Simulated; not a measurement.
Values for one crystal, relaxed and computed with an electronic-structure code at the r²SCAN level (PAW); other levels are named.

```yaml
volume_per_atom: 15.73 Å³
electronic_character: metallic (no gap)
Pressure derivative B′: 4.5
Formation energy from the elements (no fitted shifts): -0.72 eV/atom
Bulk modulus (Birch–Murnaghan fit): 1030 kbar
Gap with spin–orbit coupling: none (metallic)
Density of states at the Fermi level: 0.42 states/eV per atom (mean over ±0.08 eV)
```

Problem. Which compound is it?
A. MgAu, CsCl type
B. MgPd, CsCl type
C. Tc3Pd, P6_3/mmc (Tc on 6h, Pd on 2d)
D. BiPd, NiAs type

Solution. B, MgPd, CsCl type

Space group Pm-3m (CsCl type). The workflow started from an entry of the Crystallography Open Database (COD). Its standing as an ambient phase is unchecked. Symmetry was held in the r²SCAN relaxation; its stability against distortions is not shown here. No spin polarisation was allowed. The references are the lowest solids computed at this level, not always the standard phases. Spin–orbit coupling is left out wherever it is not named.

Potentials: the later of the program's two PAW sets.
